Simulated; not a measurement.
YN:
```
CELL_PARAMETERS angstrom
      0.00000     2.44787     2.44787
      2.44787     0.00000     2.44787
      2.44787     2.44787     0.00000
ATOMIC_POSITIONS crystal
  Y  0.00000 0.00000 0.00000
  N  0.50000 0.50000 0.50000
```

Relaxed with r²SCAN. Special points in fractions of this cell's reciprocal vectors: Γ (0.000, 0.000, 0.000); X (0.500, 0.000, 0.500); U (0.625, 0.250, 0.625); K (0.375, 0.375, 0.750); L (0.500, 0.500, 0.500); W (0.500, 0.250, 0.750).

Question: List the band energies nearest the valence-band maximum at these points for DFT-r²SCAN with PAW potentials.

Answer: In eV from the valence-band maximum; about four levels below and three above (degenerate sets whole), none deeper than 8.9 eV; points with the same levels are listed once.

```csv
k,below,above
Γ,0.00 0.00 0.00,3.55 3.55 3.55
X,-1.53 -0.40 -0.40,0.58 7.30 7.73
U,-2.17 -1.60 -1.34,2.85 6.77 7.50
L,-4.05 -2.29 -2.29,6.21 6.84 6.84
W,-2.18 -1.53 -1.53,4.44 4.44 7.77
```

Space group Fm-3m (rock salt). The cell was relaxed with r²SCAN under the symmetry of its start. No spin polarisation was allowed. Scalar-relativistic: spin–orbit coupling is off unless named, which matters more the heavier the elements.

Potentials: the earlier of the program's two PAW sets.
